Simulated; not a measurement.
Formation energies at 0 K from plane-wave PAW PBE, against the elements in the same set-up, with no fitted corrections:

| phase | ΔH_f (eV/atom) |
|---|---|
| La3In, Cu3Au type | -0.300 |
| LaIn, CsCl type | -0.517 |
| LaIn2, Imma (La on 4e, In on 8h) | -0.520 |
| La2In, P6_3/mmc (La on 2a, La on 2d, In on 2c) | -0.364 |

**Question.** Is LaIn3, Cu3Au type stable against these phases and the elements? Estimate its formation energy too.

**Answer.** Its ΔH_f is -0.489 eV/atom. The lowest competing mixture is 0.75 LaIn2 + 0.25 In (fractions of atoms) at -0.390 eV/atom, so it lies 99 meV/atom below it and is stable within this set. The full set behind this holds at least three quarters of the ordered compounds of these elements in the selection from the Crystallography Open Database that was checked; others could change the result.

Standing as an ambient phase not checked: LaIn3, Cu3Au type; La3In, Cu3Au type; LaIn, CsCl type; LaIn2, Imma (La on 4e, In on 8h); La2In, P6_3/mmc (La on 2a, La on 2d, In on 2c). Began spin-polarised and lost the moments: La2In, P6_3/mmc (La on 2a, La on 2d, In on 2c). All cells were relaxed under the symmetry of their starts (and spin orders); stability against distortions was not tested throughout. Spin–orbit coupling is left out wherever it is not named.

Potentials: the earlier of the program's two PAW sets.

Formation energies count from the lowest solids of the elements computed at the same level, not from gases.
